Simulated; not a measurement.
LiTaO$_{3}$ in space group R3c (No. 161; Li on 6a, Ta on 6a, O on 18b) under volume change, LDA in a plane-wave PAW code, shape and atoms relaxed at each volume.

| V (Å³/atom) | E − E(relaxed) (meV/atom) | P (GPa) | gap on the k-mesh (eV) |
|---|---|---|---|
| 9.236 | 41.6 | 15.73 | 4.18 |
| 9.540 | (withheld) | (withheld) | (withheld) |
| 9.845 | 4.2 | 4.50 | 3.95 |
| 10.149 | 0.0 | -0.02 | 3.83 |
| 10.454 | 3.7 | -3.81 | 3.73 |
| 10.758 | 14.0 | -6.89 | 3.65 |
| 11.063 | (withheld) | (withheld) | (withheld) |

**Question.** Fill in the missing entries.

**Answer.** 
- 11.063, E − E(relaxed) (meV/atom): 29.4
- 11.063, P (GPa): -9.12
- 11.063, gap on the k-mesh (eV): 3.60
- 9.540, E − E(relaxed) (meV/atom): 17.6
- 9.540, P (GPa): 9.72
- 9.540, gap on the k-mesh (eV): 4.08

**Question.** What does a third-order Birch–Murnaghan fit give for V₀, B₀ and B′?

**Answer.** V₀ = 10.15 Å³/atom, B₀ = 133 GPa, B′ = 4.9.

**Question.** What slope does a straight line through the gap against ln V give over all seven volumes, and what mean pressure response follows with B₀?

**Answer.** dE_g/d ln V ≈ -3.3 eV, so dE_g/dP = −(dE_g/d ln V)/B₀ ≈ 25 meV/GPa (for the gap sampled on this mesh; the slope is an average over the whole range, and the gap changes somewhat faster close to equilibrium).

The LDA relaxation kept the symmetry of its start. The run is not spin-polarised. Spin–orbit coupling is left out wherever it is not named.

Potentials: the later of the program's two PAW sets.
